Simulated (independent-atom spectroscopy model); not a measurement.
# Ion backscattering of NdCuGe₂

Material: NdCuGe₂, density 7.613 g/cm³ (from a DFT-relaxed cell). Calculated for a thin film: kinematic factor at the mean atomic weight, Rutherford cross section in the laboratory frame with L'Ecuyer screening, area = atoms × cross section. Energy loss, isotope splitting and nuclear resonances are left out, resolution is ideal, and atoms about as light as the ion give no peak.

Conditions: 2.3 MeV ⁴He ions, scattering angle 170°.

```
energy (keV)  assignment  relative intensity  kinematic factor  cross section (b/sr)
        1791          Cu                23.4            0.7785                 0.827
        1848          Ge                57.0            0.8033                  1.01
        2060          Nd               100.0            0.8957                  3.54
```

Question: How do the shares of the listed intensity compare with the atomic fractions?

Answer: Nd: 55.5 % of the intensity, 25.0 % of the atoms; Ge: 31.6 % of the intensity, 50.0 % of the atoms; Cu: 13.0 % of the intensity, 25.0 % of the atoms. The Rutherford cross section grows roughly as Z².
